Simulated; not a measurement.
The relaxed structure here is a generated cell of HfO2: the first start was made by placing the elements on the sites of a structure type, and the end was not matched to a known phase here, so it may be hypothetical. Known forms of HfO2 include space group No. 14, 29, 137, 225.

One stationary structure of HfO2. Space group P6/mmm (No. 191). Calculation: PBE (plane waves to 420 eV, PAW, scalar-relativistic).

```cif
data_HfO2
_chemical_formula_sum 'Hf1 O2'
_space_group_name_H-M_alt 'P6/mmm'
_space_group_IT_number 191
_space_group_name_Hall '-P 6 2'
_cell_length_a 3.60636
_cell_length_b 3.60636
_cell_length_c 2.69383
_cell_angle_alpha 90.000
_cell_angle_beta 90.000
_cell_angle_gamma 120.000
loop_
_atom_site_label
_atom_site_type_symbol
_atom_site_symmetry_multiplicity
_atom_site_Wyckoff_symbol
_atom_site_fract_x
_atom_site_fract_y
_atom_site_fract_z
_atom_site_occupancy
Hf1 Hf 1 a 0.00000 0.00000 0.00000 1
O1 O 2 d 0.33333 0.66667 0.50000 1
```

For HfO2, the volume per atom is 10.11 Å³. The band gap comes out as zero (metallic) and the density of states at the Fermi level is about 0.43 states/eV/atom (0.05 eV Fermi–Dirac broadening, 15×15×17 k-mesh). The shortest distances is O–O 2.08 Å; Hf–O 2.48 Å; Hf–Hf 2.69 Å and the k-mesh is 15×15×17.

Band energies at high-symmetry points (eV from the Fermi level; labels of this space group; no spin-orbit coupling), from −5 eV up to 3.2 eV:

```
point                                 energies
-----  ---------------------------------------
Γ                -2.94 -2.29 -1.38 -1.38 -0.63
M           -2.99 -1.50 -1.24 -1.10 -0.90 2.91
K           -3.10 -3.10 -2.38 -2.38 -1.11 0.62
A      -4.98 -4.98 -3.69 -3.69 -2.89 1.68 1.68
L                             -4.20 -1.62 0.19
H                             -3.84 -3.84 0.84
```

No spin polarisation in the result. No Hubbard U is applied.

The run could not lose the symmetry of its start: the end is stationary, and may be a saddle point rather than a minimum.

All atoms sit on sites fixed by symmetry, so only the cell could relax.
